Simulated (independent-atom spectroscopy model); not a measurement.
**NaSr₂OsO₆: electron backscattering and penetration**

Material: NaSr₂OsO₆, density 5.866 g/cm³ (from a DFT-relaxed cell). Monte Carlo simulation with 6000 electron tracks, free-atom Dirac elastic cross sections and the Joy-Luo stopping power; no straggling, secondaries or channelling.

Input settings:

```yaml
task: "sem"
elements: ["Na", "Sr", "Os", "O"]
counts: [1, 2, 1, 6]
density: 5.866   # g/cm^3
beam_energy: [2, 5, 25]   # keV
tilt: 30   # deg
```

Beam tilt 30° from the normal.

| beam (keV) | backscatter coefficient | mean exit energy / beam energy | depth holding 99 % of tracks (nm) | median deposition depth (nm) | radius holding 90 % of exits (nm) |
| --- | --- | --- | --- | --- | --- |
| 2 | 0.35 | 0.69 | 46 | 13 | 22 |
| 5 | 0.36 | 0.71 | 170 | 51 | 95 |
| 25 | 0.38 | 0.74 | 2200 | 660 | 1300 |

Run: 0.94 s of CPU time on 1 thread of Intel(R) Xeon(R) Processor @ 2.60GHz (shared host), peak memory 0.87 GiB.
